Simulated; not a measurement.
**Ba₂CuTeO₆: relaxation**

Input:

```yaml
crystal:
  lattice:
    - [-0.02624, 5.851484, -0.052135]
    - [5.443377, -0.02624, 0.054468]
    - [2.666465, 2.952922, -4.365967]
  atoms:
    - { symbol: Cu, position: [0.033696, 0.041372, 0.97987] }
    - { symbol: O, position: [0.251834, 0.277315, 0.996408] }
    - { symbol: O, position: [0.263636, 0.76899, 0.015747] }
    - { symbol: O, position: [0.752589, 0.774994, 0.978985] }
    - { symbol: O, position: [0.732188, 0.237361, 0.0306] }
    - { symbol: Te, position: [0.523493, 0.518875, 0.951785] }
    - { symbol: O, position: [0.304201, 0.274218, 0.43195] }
    - { symbol: O, position: [0.707352, 0.727482, 0.577645] }
    - { symbol: Ba, position: [0.758818, 0.236635, 0.49476] }
    - { symbol: Ba, position: [0.255875, 0.727885, 0.505488] }
kpoints:
  mp_grid: { grid: [4, 4, 4], shift: [0.0, 0.0, 0.0] }
magnetization:
  spin_polarized: true
scf:
  occupations: { method: fermi_dirac }
  lower_state_search: "off"
hamiltonian:
  pseudopotentials: { kind: paw }
  xc: pbe
  hubbard:
    projectors: all-electron-ortho-atomic
    sites: [{ species: Cu, l: d, u_eff: 3.88 }]
basis:
  ecutwfc: 420
  fft_grid_basis: typed
relax:
  max_steps: 80
  cell: { p_target: 0.0 }
  f_tol: 0.03
output:
  forces: true
  stress: true
  eigenvalues: true
  bader: false
  populations: true
  elf: true
  write_potential: true
  volumetric_format: npy
  dos:
    e_range: [-12, 8]
    de: 0.05
    projected: { site_lists: { Ba: [Ba], Cu: [Cu], O: [O], Te: [Te] } }
checkpoint:
  read: saved_state
```

Run with:

```bash
dft run input.yaml --threads 2 --pin off --max-ram 4096MiB --backend cpu --events-out ev --progress --plain --runs-dir out
```

Origin of the cell: a strained cell with displaced atoms, so it need not be a known compound.

The smearing width isn't typed, so it takes its default of 0.1 eV.

The saved state is a converged single point of the same cell, with its larger moments on Cu1 up.

Excerpt of the output:

```
Cu: projections on atomic orbitals take those of the free atom [Ne] 3s2 3p6 3d10 4s1, of charge +0.00 (hamiltonian.pseudopotentials.projection_atoms); the dataset's partial waves leave at mos […]
O: projections on atomic orbitals take those of the free atom [He] 2s2 2p4, of charge +0.00 (hamiltonian.pseudopotentials.projection_atoms); the dataset's partial waves leave at most 1.9e-8 o […]
Te: projections on atomic orbitals take those of the free atom [Kr] 4d10 5s2 5p4, of charge +0.00 (hamiltonian.pseudopotentials.projection_atoms); the dataset's partial waves leave at most 7. […]
Ba: projections on atomic orbitals take those of the free atom [Kr 4d10] 5s2 5p6 6s2, of charge +0.00 (hamiltonian.pseudopotentials.projection_atoms); the dataset's partial waves leave at mos […]
Pseudopotentials: kind: paw
Pseudopotential: Cu, paw, valence charge 19, recommended cutoff 420 eV (normal), Cu.paw
Pseudopotential: O, paw, valence charge 6, recommended cutoff 420 eV (normal), O.paw
Pseudopotential: Te, paw, valence charge 16, recommended cutoff 420 eV (normal), Te.paw
Pseudopotential: Ba, paw, valence charge 10, recommended cutoff 420 eV (normal), Ba.paw
Functional definition: PBE
  exchange = pbe_x(kappa = kappa, mu = beta*pi^2/3)
[… 16 lines left out …]
Initial density: read from a saved state, or passed on in memory by an earlier SCF of this step, an earlier step, the calling program or the single point that the run made first
Functional: x = pbe(κ = 0.804, μ = 0.219515), c = pbe(β = 0.066725)
SCF iter   1: F=—  HF=-28907.807735 eV  Δρ=8.34e-3  dr2=1.24e-2  dr2_m=1.34e-2  M=0.957 μB ∫|m|=1.035 μB
SCF iter   2: F=—  HF=-28907.959168 eV  Δρ=5.89e-3  dr2=6.01e-3  dr2_m=6.57e-3  M=0.955 μB ∫|m|=1.029 μB
SCF iter   3: F=—  HF=-28908.142528 eV  Δρ=7.31e-4  dr2=8.70e-4  dr2_m=8.67e-5  M=0.955 μB ∫|m|=1.029 μB
SCF iter   4: F=—  HF=-28908.143152 eV  Δρ=3.39e-4  dr2=2.00e-4  dr2_m=1.92e-5  M=0.952 μB ∫|m|=1.026 μB
SCF iter   5: F=—  HF=-28908.143165 eV  Δρ=1.04e-4  dr2=2.44e-5  dr2_m=2.78e-6  M=0.953 μB ∫|m|=1.027 μB
SCF iter   6: F=—  HF=-28908.143203 eV  Δρ=5.03e-5  dr2=7.87e-6  dr2_m=2.98e-7  M=0.953 μB ∫|m|=1.028 μB
SCF iter   7: F=—  HF=-28908.143202 eV  Δρ=1.88e-5  dr2=8.30e-7  dr2_m=9.34e-8  M=0.953 μB ∫|m|=1.028 μB
SCF iter   8: F=—  HF=-28908.143203 eV  Δρ=3.25e-5  dr2=1.55e-6  dr2_m=2.28e-7  M=0.954 μB ∫|m|=1.028 μB
SCF iter   9: F=—  HF=-28908.143203 eV  Δρ=1.72e-5  dr2=7.27e-7  dr2_m=4.35e-8  M=0.954 μB ∫|m|=1.028 μB
SCF iter  10: F=-28908.143203 eV  HF=-28908.143203 eV  Δρ=2.03e-6  dr2=1.31e-8  dr2_m=1.23e-9  M=0.953 μB ∫|m|=1.028 μB
relax step   1: F+E_penalty+E_count = -28908.143203 eV  Δ(F+E_penalty+E_count) = +0.000e0 eV  max|allowed force component| = 1.576e1 eV/Å  Δτ_max = 0.0000 Å  P = +10.401 GPa  Ω = 139.073 Å³ […]
relax step   2: F+E_penalty+E_count = -28910.311216 eV  Δ(F+E_penalty+E_count) = -2.168e0 eV  max|allowed force component| = 2.980e0 eV/Å  Δτ_max = 0.1950 Å  P = +0.110 GPa  Ω = 143.594 Å³  e […]
relax step   3: F+E_penalty+E_count = -28910.629116 eV  Δ(F+E_penalty+E_count) = -3.179e-1 eV  max|allowed force component| = 3.358e-1 eV/Å  Δτ_max = 0.1628 Å  P = +2.262 GPa  Ω = 138.358 Å³ […]
relax step   4: F+E_penalty+E_count = -28910.666197 eV  Δ(F+E_penalty+E_count) = -3.708e-2 eV  max|allowed force component| = 4.055e-1 eV/Å  Δτ_max = 0.2000 Å  P = -0.387 GPa  Ω = 142.623 Å³ […]
relax step   5: F+E_penalty+E_count = -28910.691168 eV  Δ(F+E_penalty+E_count) = -2.497e-2 eV  max|allowed force component| = 8.157e-2 eV/Å  Δτ_max = 0.0585 Å  P = -0.110 GPa  Ω = 142.465 Å³ […]
relax step   6: F+E_penalty+E_count = -28910.694023 eV  Δ(F+E_penalty+E_count) = -2.855e-3 eV  max|allowed force component| = 4.335e-3 eV/Å  Δτ_max = 0.0141 Å  P = -0.035 GPa  Ω = 142.148 Å³ […]
relax step   7: F+E_penalty+E_count = -28910.694276 eV  Δ(F+E_penalty+E_count) = -2.525e-4 eV  max|allowed force component| = 3.185e-3 eV/Å  Δτ_max = 0.0010 Å  P = +0.007 GPa  Ω = 142.084 Å³ […]
relax step   8: F+E_penalty+E_count = -28910.716694 eV  Δ(F+E_penalty+E_count) = -2.242e-2 eV  max|allowed force component| = 1.875e-3 eV/Å  Δτ_max = 0.0000 Å  P = +0.245 GPa  Ω = 142.084 Å³  stress off target by 5.07e-1 GPa […]
relax step   9: F+E_penalty+E_count = -28910.716339 eV  Δ(F+E_penalty+E_count) = +3.553e-4 eV  max|allowed force component| = 9.416e-3 eV/Å  Δτ_max = 0.0107 Å  P = +0.016 GPa  Ω = 142.539 Å³ […]
relax step  10: F+E_penalty+E_count = -28910.718127 eV  Δ(F+E_penalty+E_count) = -1.789e-3 eV  max|allowed force component| = 9.677e-3 eV/Å  Δτ_max = 0.0000 Å  P = +0.018 GPa  Ω = 142.539 Å³  stress off target by 4.39e-2 GPa […]
SCF 10 converged in 9 iterations: F = -28910.718127 eV  dr2 = 6.63e-11
basis re-selected at this cell: Δ(F+E_penalty+E_count) = -1.789e-3 eV, ΔP = +0.002 GPa vs the last step (what re-selecting the basis moved, of the pressure what is left beyond the Pulay corre […]
SCF converged after 9 iterations
Magnetization: 0.9920 μB (45.9960 up, 45.0040 down)
Absolute magnetization: 1.0483 μB (∫|ρ↑−ρ↓|, with the PAW one-centre terms)
Spin contamination: 0.0047 ħ² per cell (⟨S²⟩ above its minimum at these occupations)
Per-site moments (μB) at R_I (Å): [(0.613467, 0.837114), (0.069941, 0.819305), (0.069938, 0.819229), (0.069942, 0.819306), (0.069936, 0.819227), (0.007620, 0.798991), (0.028405, 0.798994), (0 […]
Free energy (F): -28910.718127 eV
Harris-Foulkes:  -28910.718127 eV  (|F-HF|=5.82e-11)
Internal energy: -28910.706608 eV  (E = F + TS)
E sigma→0 (E₀):  -28910.712368 eV
Entropy (-TS):   -0.011520 eV (-1.152 meV/atom)
Fermi energy:    9.791047 eV
--- Per-component energies (eV) ---
  E_band       = -700.490069
  E_kinetic    = 1871.464544
  E_local      = -9448.363362  (includes V_loc(G=0)·N_el)
  E_nonlocal   = 485.117609
  E_hartree    = 4295.413064
  E_xc         = -994.776083
  E_vxc        = -1059.103876  (∫ρ·V_xc dr)
  E_hubbard    = 0.598221  (on-site DFT+U / exact-exchange correction)
  E_vhub       = -16.947492  (the Hubbard potential's part of the band-sum identity)
  E_paw        = -17729.619874  (= ΣΔE_a)
  E_vpaw       = -1123.498748  (= ΣTr[D̂ρ^β])
  E_aug_tail   = 0.014704  (compensation charges beyond the density's cutoff)
  E_ewald      = -7390.555431
  E_smearing   = -0.011520  (= −TS)
  Σ components = -28910.718127   (vs F -28910.718127, Δ=0.00e0)
--- Forces (eV/Å), atoms counted from 1 ---
  atom   1  Cu     0.000017    -0.000004    -0.000028
  atom   2  O      0.002018     0.002790    -0.000340
  atom   3  O     -0.001263    -0.000307    -0.000637
  atom   4  O     -0.001966    -0.002738     0.000471
  atom   5  O      0.001259     0.000304     0.000767
  atom   6  Te     0.000142     0.000036    -0.000420
  atom   7  O     -0.000730     0.000012     0.009617
  atom   8  O      0.000697    -0.000003    -0.009677
  atom   9  Ba    -0.000072    -0.000011     0.000072
  atom  10  Ba    -0.000103    -0.000080     0.000174
  max |Σ_I F_I| component: 2.28e-7 eV/Å
--- Stress (GPa, compression-positive) ---
        0.007662      -0.005588      -0.015155
       -0.005585       0.021583       0.014553
       -0.015155       0.014553       0.024329
  P = ⅓ Tr σ = 0.0179 GPa (0.179 kbar)
Occupation matrices written to <dir>
--- Relaxed structure (8 steps of the walk, 8 accepted, 2 SCFs on fresh bases) ---
  F+E_penalty+E_count = -28910.718127 eV   max|allowed force component| = 9.677e-3 eV/Å   (the final SCF, on the basis selected at the relaxed cell)
  cell:  # Å, volume = 142.5394 Å³
    - [0.000102, 5.622945, -0.001669]
    - [5.623461, 0.000103, 0.002421]
    - [2.811449, 2.811330, -4.507451]
  atoms:
    - { symbol: Cu, position: [0.008369, 0.008513, 0.996321] }
    - { symbol: O, position: [0.226029, 0.296629, 0.996020] }
    - { symbol: O, position: [0.296512, 0.791136, -0.003978] }
    - { symbol: O, position: [0.790705, 0.720393, 0.996629] }
    - { symbol: O, position: [0.720222, 0.225887, -0.003373] }
    - { symbol: Te, position: [0.508369, 0.508513, 0.996320] }
    - { symbol: O, position: [0.293239, 0.293822, 0.426008] }
    - { symbol: O, position: [0.723499, 0.723206, 0.566635] }
    - { symbol: Ba, position: [0.758272, 0.258473, 0.496339] }
    - { symbol: Ba, position: [0.258464, 0.758555, 0.496316] }
--- Löwdin populations: 10 sites ---
  site symbol       q [e]    m [muB]
     0     Cu     17.8703     0.5616
     1      O      7.0186     0.0877
     2      O      7.0185     0.0877
     3      O      7.0186     0.0877
     4      O      7.0185     0.0877
     5     Te     13.4593     0.0044
     6      O      7.0446     0.0345
     7      O      7.0446     0.0345
     8     Ba      8.2654    -0.0006
     9     Ba      8.2654    -0.0006
  spilling = 0.010727 (of n_electrons = 91.000000)
```

The starting structure.

Space group P1 (No. 1); the run's cell has a = 5.852 Å, b = 5.444 Å, c = 5.907 Å, α = 63.80°, β = 59.71°, γ = 90.54°. Shortest distances: O–Te 1.64 Å, Cu–O 1.87 Å, O–O 2.52 Å, Ba–O 2.58 Å, Ba–Cu 3.24 Å, Ba–Te 3.36 Å.

After:

Space group I4/m (No. 87); the run's cell has a = 5.623 Å, b = 5.623 Å, c = 6.010 Å, α = 62.13°, β = 62.10°, γ = 90.00°. Shortest distances: O–Te 1.94 Å, Cu–O 2.03 Å, O–O 2.77 Å, Ba–O 2.83 Å.

```
Free energy lowered by                                  : 257.5 meV/atom
Volume change                                           : 2.49 %
Final pressure                                          : 0.02 GPa
Relaxation steps listed                                 : 10
Site moments at the end (small spheres, which read low) : Cu1 +0.6 μB
Total moment                                            : 0.99 μB
```

Caveats: no spin-orbit coupling, though heavy elements are present; the given cell is far from equilibrium, with atoms too close or a volume far off; the magnetic state was chosen at the start cell and may not be the lowest after relaxing.

Time: 570 s of wall time on 2 CPU thread(s) of a shared host, from a saved density.
